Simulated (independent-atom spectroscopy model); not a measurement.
La₂In₈Rh: microprobe k-ratios

Material: La₂In₈Rh, density 7.919 g/cm³ (from a cell in the Crystallography Open Database). Simulated microprobe data: single-scattering Monte Carlo (8000 tracks, Dirac elastic cross sections, Joy-Luo stopping), k-ratios against notional pure-element standards, absorption on the way out, no fluorescence or Coster-Kronig feeding. H to Be give no line.

Input settings:

```yaml
task: "epma"
elements: ["La", "In", "Rh"]
counts: [2, 8, 1]
density: 7.919   # g/cm^3
beam_energy: 10.0   # keV
take_off_angle: 40   # deg
```

Beam 10 keV at normal incidence, take-off angle 40°.

| line | mass share (%) | k-ratio | k / mass fraction | escaping fraction | mean depth (nm) |
| --- | --- | --- | --- | --- | --- |
| La Lα | 21.4 | 0.193 | 0.90 | 0.92 | 82 |
| In Lα | 70.7 | 0.704 | 1.00 | 0.93 | 98 |
| Rh Lα | 7.9 | 0.0805 | 1.02 | 0.90 | 100 |

Run: 0.28 s of CPU time on 1 thread of Intel(R) Xeon(R) Processor @ 2.60GHz (shared host), peak memory 0.87 GiB. The time includes the standards where they had not yet been cached.
